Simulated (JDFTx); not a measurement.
An input for a modified build of JDFTx (Li(110), linear PCM (GLSSA13), water, 1 M KF; bohr, hartree) and the course of its log:

```
lattice \
  8.1894305172 0.0000000000 0.0000000000 \
  0.0000000000 5.7908018465 0.0000000000 \
  0.0000000000 0.0000000000 41.7629473542
coords-type Lattice
ion Li 0.0000000000 0.0000000000 -0.1386588400 0
ion Li 0.5000000000 0.5000000000 -0.0693294200 0
ion Li 0.0000000000 0.0000000000 0.0000000000 0
ion Li 0.5000000000 0.5000000000 0.0693294200 0
ion Li 0.0000000000 0.0000000000 0.1386588400 0
ion-species pseudo/li_pbe_v1.4.upf
elec-cutoff 20 100
elec-ex-corr gga-PBE
coulomb-interaction Slab 001
coulomb-truncation-embed 0 0 0
kpoint-folding 6 8 1
elec-smearing Fermi 0.01
elec-n-bands 14
electronic-scf nIterations 100 energyDiffThreshold 1e-08
fluid LinearPCM
pcm-variant GLSSA13
fluid-solvent H2O
fluid-cation K+ 1
fluid-anion F- 1
fluid-minimize nIterations 400 knormThreshold 1e-11
wavefunction read vac.wfns
elec-initial-eigenvals vac.eigenvals
dump-name f0.$VAR
dump End State Ecomponents EigStats BandEigs Forces ElecDensity IonicPositions Fillings Kpoints Dtot FluidDebug BoundCharge FluidDensity
```

```
[one cycle in 5 is shown, and the last three; fluid-solver lines are left out]
	FillingsUpdate:  mu: -0.089353316  nElectrons: 15.000000
SCF: Cycle:  0   F: -36.177616879111831   dF: -1.168e-02   |Residual|: 1.134e-02   |deigs|: 4.172e-03
	FillingsUpdate:  mu: -0.008503420  nElectrons: 15.000000
SCF: Cycle:  5   F: -36.012229694243601   dF: +1.749e-01   |Residual|: 4.224e-02   |deigs|: 2.485e-02
	FillingsUpdate:  mu: -0.028762452  nElectrons: 15.000000
SCF: Cycle: 10   F: -36.200337107838415   dF: -1.043e-02   |Residual|: 9.423e-03   |deigs|: 1.232e-02
	FillingsUpdate:  mu: -0.016651793  nElectrons: 15.000000
SCF: Cycle: 15   F: -36.182257481159120   dF: +1.830e-02   |Residual|: 2.066e-02   |deigs|: 1.331e-02
	FillingsUpdate:  mu: -0.012187814  nElectrons: 15.000000
SCF: Cycle: 20   F: -36.170241441579485   dF: +6.986e-03   |Residual|: 2.494e-02   |deigs|: 1.706e-03
	FillingsUpdate:  mu: -0.023391024  nElectrons: 15.000000
SCF: Cycle: 25   F: -36.197072019054410   dF: -3.666e-03   |Residual|: 1.464e-02   |deigs|: 2.567e-03
	FillingsUpdate:  mu: -0.013912179  nElectrons: 15.000000
SCF: Cycle: 30   F: -36.158754297370990   dF: -1.912e-02   |Residual|: 2.942e-02   |deigs|: 3.485e-03
	FillingsUpdate:  mu: -0.015876244  nElectrons: 15.000000
SCF: Cycle: 35   F: -36.170193004521323   dF: -1.812e-02   |Residual|: 2.633e-02   |deigs|: 5.363e-03
	FillingsUpdate:  mu: -0.022507025  nElectrons: 15.000000
SCF: Cycle: 40   F: -36.196133017809238   dF: -5.204e-02   |Residual|: 2.019e-02   |deigs|: 9.489e-03
	FillingsUpdate:  mu: -0.020433357  nElectrons: 15.000000
SCF: Cycle: 45   F: -36.196518939558608   dF: -1.200e-03   |Residual|: 2.196e-02   |deigs|: 1.332e-03
	FillingsUpdate:  mu: -0.021657345  nElectrons: 15.000000
SCF: Cycle: 50   F: -36.201019284992668   dF: -3.520e-03   |Residual|: 2.011e-02   |deigs|: 2.922e-03
	FillingsUpdate:  mu: -0.034619601  nElectrons: 15.000000
SCF: Cycle: 55   F: -36.192917005624373   dF: -4.722e-03   |Residual|: 2.423e-02   |deigs|: 1.188e-02
	FillingsUpdate:  mu: -0.030984677  nElectrons: 15.000000
SCF: Cycle: 60   F: -36.184640943092987   dF: +1.058e-02   |Residual|: 2.662e-02   |deigs|: 4.875e-03
	FillingsUpdate:  mu: -0.036109000  nElectrons: 15.000000
SCF: Cycle: 65   F: -36.226733211391121   dF: -2.449e-03   |Residual|: 1.489e-02   |deigs|: 2.737e-03
	FillingsUpdate:  mu: -0.043575973  nElectrons: 15.000000
SCF: Cycle: 70   F: -36.196482589687022   dF: -1.149e-03   |Residual|: 2.625e-02   |deigs|: 5.278e-03
	FillingsUpdate:  mu: -0.029885647  nElectrons: 15.000000
SCF: Cycle: 75   F: -36.186742536699775   dF: +3.557e-04   |Residual|: 2.786e-02   |deigs|: 2.717e-04
	FillingsUpdate:  mu: -0.050852169  nElectrons: 15.000000
SCF: Cycle: 80   F: -36.210244517402352   dF: -1.575e-03   |Residual|: 2.378e-02   |deigs|: 3.554e-03
	FillingsUpdate:  mu: -0.053649532  nElectrons: 15.000000
SCF: Cycle: 85   F: -36.230572199929512   dF: +7.849e-03   |Residual|: 1.506e-02   |deigs|: 3.373e-03
	FillingsUpdate:  mu: -0.052477224  nElectrons: 15.000000
SCF: Cycle: 90   F: -36.240191351109161   dF: -4.168e-03   |Residual|: 7.396e-03   |deigs|: 1.562e-03
	FillingsUpdate:  mu: -0.050443462  nElectrons: 15.000000
SCF: Cycle: 95   F: -36.241415169306741   dF: -1.185e-02   |Residual|: 8.040e-03   |deigs|: 4.909e-03
	FillingsUpdate:  mu: -0.052609167  nElectrons: 15.000000
SCF: Cycle: 97   F: -36.243087104163699   dF: -6.509e-04   |Residual|: 7.802e-03   |deigs|: 4.266e-03
	FillingsUpdate:  mu: -0.057764796  nElectrons: 15.000000
SCF: Cycle: 98   F: -36.243580402075487   dF: -4.933e-04   |Residual|: 6.861e-03   |deigs|: 6.315e-03
	FillingsUpdate:  mu: -0.058107484  nElectrons: 15.000000
SCF: Cycle: 99   F: -36.244217200590491   dF: -6.368e-04   |Residual|: 6.772e-03   |deigs|: 9.458e-04
SCF: None of the convergence criteria satisfied after 100 iterations.
IonicMinimize: Iter:   0  F: -36.244217200590491  |grad|_K:  0.000e+00
IonicMinimize: Converged (|grad|_K<1.000000e-04).
```

This run gave no converged result. The electronic loop ended without meeting its threshold, so the last energy, levels and forces aren't results.
